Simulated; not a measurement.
The relaxed structure here is a generated cell of Ti: the first start was made by placing the elements on the sites of a structure type, and the end was not matched to a known phase here, so it may be hypothetical. Known forms of Ti include space group No. 194.

One stationary structure of Ti. Computed with r2SCAN (plane waves to 500 eV, PAW, scalar-relativistic).

```
CELL_PARAMETERS angstrom
      2.68455     1.54992     9.73179
     -2.68455     1.54992     9.73179
      0.00000    -3.09985     9.73179
ATOMIC_POSITIONS crystal
  Ti 0.04716 0.54525 0.04716
  Ti 0.04716 0.04716 0.54525
  Ti 0.54525 0.04716 0.04716
  Ti 0.95284 0.45475 0.95284
  Ti 0.95284 0.95284 0.45475
  Ti 0.45475 0.95284 0.95284
  Ti 0.21019 0.70487 0.21019
  Ti 0.21019 0.21019 0.70487
  Ti 0.70487 0.21019 0.21019
  Ti 0.78981 0.29513 0.78981
  Ti 0.78981 0.78981 0.29513
  Ti 0.29513 0.78981 0.78981
```

Problem. Determine the symmetry and give the standard cell with its independent sites.

Solution. Space group R-3m, hexagonal axes (No. 166); a = 5.369 Å, b = 5.369 Å, c = 29.195 Å, α = 90.00°, β = 90.00°, γ = 120.00°

| atom | site | symmetry | x | y | z |
|---|---|---|---|---|---|
| Ti | 18h | .m | 0.3346 | 0.1673 | 0.1201 |
| Ti | 18h | .m | 0.1684 | 0.3369 | 0.0418 |

Problem. Give the shortest distances between elements (the closest pairs, up to four, under 3.6 Å).

Solution. Ti–Ti 2.66 Å.

```json
{
  "volume_per_atom": "20.25 Å³",
  "density": "3.93 g/cm³",
  "band_gap": "no gap (metallic)",
  "Density of states at the Fermi level": "about 1.5 states/eV/atom (0.05 eV Fermi–Dirac broadening, 8×8×8 k-mesh)"
}
```

The result is from a run without spin polarisation, which doesn't show whether this cell would be magnetic.

The run could not lose the symmetry of its start: the end is stationary, and may be a saddle point rather than a minimum.
